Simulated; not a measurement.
MgTe (wurtzite, space group No. 186) at seven volumes, PBEsol in a plane-wave PAW code, shape and atoms relaxed at each. One row is withheld.

```json
[
 {"V (Å³/atom)": "30.376", "P (GPa)": "?", "gap on the k-mesh (eV)": "?"},
 {"V (Å³/atom)": "31.378", "P (GPa)": "2.54", "gap on the k-mesh (eV)": "2.67"},
 {"V (Å³/atom)": "32.379", "P (GPa)": "1.17", "gap on the k-mesh (eV)": "2.52"},
 {"V (Å³/atom)": "33.381", "P (GPa)": "0.00", "gap on the k-mesh (eV)": "2.39"},
 {"V (Å³/atom)": "34.382", "P (GPa)": "-1.00", "gap on the k-mesh (eV)": "2.26"},
 {"V (Å³/atom)": "35.384", "P (GPa)": "-1.87", "gap on the k-mesh (eV)": "2.14"},
 {"V (Å³/atom)": "36.385", "P (GPa)": "-2.60", "gap on the k-mesh (eV)": "2.02"}
]
```

Problem. Fit the shown pressures and predict the withheld one.

Solution. P = (3/2)B₀(x^(7/2) − x^(5/2))[1 + (3/4)(B′ − 4)(x − 1)] with x = (V₀/V)^(2/3). Least squares on the six rows gives V₀ = 33.380 Å³/atom, B₀ = 36.1 GPa, B′ = 4.15. At V = 30.376, x = 1.0649 and P = 4.14 GPa. The run itself gave 4.15 GPa.

Problem. Do the same for the gap.

Solution. A parabola in y = ln(V/V₀) gives E_g = 2.39 + (-4.4)y + (2)y² eV; at y = -0.0943 that is 2.82 eV. The run gave 2.82 eV.

Space group P6_3mc (wurtzite). The PBEsol relaxation kept the symmetry of its start. Scalar-relativistic: spin–orbit coupling is off unless named, which matters more the heavier the elements.

Potentials: the later of the program's two PAW sets.
